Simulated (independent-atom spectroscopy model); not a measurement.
## X-ray reflectivity of C / In₂O₃ / SiO₂

Simulated: specular X-ray reflectivity by Parratt recursion with Névot-Croce roughness and Henke factors; no beam divergence or background; θ is the grazing angle of incidence, not 2θ. Photon energy 8047.8 eV; layers from the top.

| layer | density (g/cm³) | thickness (nm) | roughness of its top (nm) |
| --- | --- | --- | --- |
| C | 1.88 | 1.97 | 0.66 |
| In₂O₃ | 6.78 | 17.2 | 0.44 |
| SiO₂ | 2.2 | substrate | 0.67 |

(θ (°), log₁₀ R): (0.100, -0.02), (0.150, -0.02), (0.200, -0.04), (0.250, -0.06), (0.300, -0.11), (0.350, -0.25), (0.400, -0.86), (0.450, -1.64), (0.500, -1.32), (0.550, -1.68), (0.600, -2.77), (0.650, -2.48), (0.700, -2.20), (0.750, -2.42), (0.800, -3.17), (0.850, -3.96), (0.900, -3.09), (0.950, -3.00), (1.000, -3.28), (1.050, -4.11), (1.100, -4.64), (1.150, -3.76), (1.200, -3.62), (1.250, -3.82), (1.300, -4.46), (1.350, -5.15), (1.400, -4.25), (1.450, -4.05), (1.500, -4.19), (1.550, -4.69), (1.600, -5.11), (1.650, -4.58), (1.700, -4.41), (1.750, -4.55), (1.800, -4.96), (1.850, -5.21), (1.900, -4.91), (1.950, -4.79), (2.000, -4.93), (2.050, -5.28), (2.100, -5.46), (2.150, -5.28), (2.200, -5.21), (2.250, -5.35), (2.300, -5.65), (2.350, -5.80), (2.400, -5.70), (2.450, -5.67), (2.500, -5.80), (2.550, -6.05), (2.600, -6.20), (2.650, -6.15), (2.700, -6.14), (2.750, -6.26), (2.800, -6.46), (2.850, -6.60), (2.900, -6.60), (2.950, -6.61), (3.000, -6.70), (3.050, -6.87)

The reflectivity stays below one half from 0.4° on. Away from its ends the grid shows 10 minima deeper than 0.02 in log₁₀ R, and log₁₀ R is -6.9 at 3.05°.
